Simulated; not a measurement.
Is this BAs5 stable against decomposition?

Method: DFT PBE, scalar-relativistic, plane waves, PAW. Settings: cutoff 420 eV, Γ-centred meshes spaced at most about 0.3 Å⁻¹, and about 0.25 Å⁻¹ or finer for metals (2π included), Gaussian smearing. No spin polarisation.

Formation energies are uncorrected and refer to the elements' standard structures at the same level.

These are static total energies at zero pressure. B stands nearly free of neighbours here, and without spin polarisation the energy of such atoms comes out too high. The reference form of As is held partly by dispersion forces, which this level lacks.

The competitors are the elements and 2 reference phases of this chemical system (from databases or known types: B6As, BAs), relaxed at the same level; other known phases may be missing.

The candidate was reached from: Be5Fe type (F-43m).

```xyz
6
Lattice="0.0000 3.8802 3.8802 3.8802 0.0000 3.8802 3.8802 3.8802 0.0000" Properties=species:S:1:pos:R:3 pbc="T T T"
B     1.9401    1.9401    1.9401
As    6.8060    6.8060    6.8060
As    4.8345    4.8345    6.8060
As    4.8345    6.8060    4.8345
As    6.8060    4.8345    4.8345
As    3.8802    3.8802    3.8802
```

Question: Is it stable, and against what?

Answer: Not stable. Its formation energy is 1.147 eV/atom. The lowest competing mixture at this composition is this:

```
phase     space group             source  share of atoms  ΔE_f (eV/atom)
   As               -            element          0.8056         -0.0010
 B6As  R-3m (No. 166)  Materials Project          0.1944          -0.174
```

The lowest database cell of As (-0.0010) lies slightly below the reference, hence the non-zero entry.

The mixture lies at -0.035 eV/atom, and the candidate lies 1.18 eV/atom above it. The candidate matches no cell in the subsets of the Crystallography Open Database and the Materials Project at hand. A phase this far over the hull is unlikely to be made.
